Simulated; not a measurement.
ZrO₂ in space group Pnma (No. 62; Zr on 4c, O on 4c, O on 4c) at seven volumes, plane-wave PAW PBEsol, shape and atoms relaxed at each. One row is withheld.

| V (Å³/atom) | P (GPa) | gap on the k-mesh (eV) |
|---|---|---|
| 10.711 | ? | ? |
| 11.064 | 11.71 | 4.26 |
| 11.417 | 5.38 | 4.20 |
| 11.770 | 0.00 | 4.14 |
| 12.123 | -4.55 | 4.09 |
| 12.476 | -8.39 | 4.04 |
| 12.829 | -11.51 | 3.99 |

### Question
Fit the shown pressures and predict the withheld one.

### Answer
P = (3/2)B₀(x^(7/2) − x^(5/2))[1 + (3/4)(B′ − 4)(x − 1)] with x = (V₀/V)^(2/3). Least squares on the six rows gives V₀ = 11.769 Å³/atom, B₀ = 164 GPa, B′ = 4.73. At V = 10.711, x = 1.0648 and P = 19.32 GPa. The run itself gave 19.10 GPa.

### Question
Do the same for the gap.

### Answer
A parabola in y = ln(V/V₀) gives E_g = 4.14 + (-1.8)y + (1)y² eV; at y = -0.0942 that is 4.32 eV. The run gave 4.29 eV.

The workflow started from a Materials Project entry (that database holds measured and hypothetical structures alike); the Crystallography Open Database copy checked does not list it. It is not the phase usual at ambient conditions (space group No. 14), nor the high-pressure cotunnite phase, which has the same space group and site letters but is much denser; the cell here is a = 7.646, b = 3.425, c = 5.394 Å at zero pressure. The PBEsol relaxation kept the symmetry of its start; whether a distortion lowers the energy is not shown. No spin polarisation was allowed. Spin–orbit coupling is left out wherever it is not named.

Potentials: the later of the program's two PAW sets.
